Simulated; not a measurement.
MgS (rock salt)

```yaml
crystal:
  lattice:
    - [0.00000, 5.12917, 5.12917]
    - [2.56459, 2.56459, 5.12917]
    - [2.56459, 2.56459, 0.00000]
  atoms:
    - { symbol: Mg, position: [0.00000, 0.50000, 0.50000] }
    - { symbol: Mg, position: [0.50000, 0.50000, 0.50000] }
    - { symbol: S, position: [0.00000, 0.00000, 0.00000] }
    - { symbol: S, position: [0.50000, 0.00000, 0.00000] }
```

The atoms are displaced by Q × the pattern below (from a DFPT mode at X = (0.5, 0.5, 0.0), largest move 1; Q in Å), at fixed cell. It is one choice among 2 degenerate patterns. (q is in reciprocal vectors of the primitive cell; the cell shown is doubled to hold the pattern.)

| atom | x | y | z |
|---|---|---|---|
| Mg1 | 0.000 | 1.000 | 0.000 |
| Mg2 | 0.000 | -1.000 | 0.000 |
| S3 | 0.000 | -0.749 | 0.000 |
| S4 | 0.000 | 0.749 | 0.000 |

Computed with LDA (plane waves to 420 eV, PAW, scalar-relativistic). k mesh 11×11×11 (Γ-centred), Fermi-Dirac smearing 0.05 eV. The energy includes the smearing's −TS. MgS was relaxed with its symmetry unable to fall. The relaxation of MgS began in Pnma and ended in this group. ΔE is measured from the undisplaced structure.

```json
[
 {"Q (Å)": "-0.280", "ΔE (meV/cell)": "210.7"},
 {"Q (Å)": "-0.187", "ΔE (meV/cell)": "89.0"},
 {"Q (Å)": "-0.093", "ΔE (meV/cell)": "21.5"},
 {"Q (Å)": "0.000", "ΔE (meV/cell)": "0.0"},
 {"Q (Å)": "0.093", "ΔE (meV/cell)": "21.5"},
 {"Q (Å)": "0.187", "ΔE (meV/cell)": "89.0"},
 {"Q (Å)": "0.280", "ΔE (meV/cell)": "210.7"}
]
```

Question: Which DFPT wavenumber at X = (0.5, 0.5, 0.0) belongs to this mode?
A. 279 cm⁻¹
B. 185 cm⁻¹
C. 314 cm⁻¹
D. 125 cm⁻¹

Answer: D, 125 cm⁻¹. The curvature of the scan gives 125 cm⁻¹

(A displaced cell: forces are minus the slopes of the energy, force constants its curvatures, and phonons follow from these.)
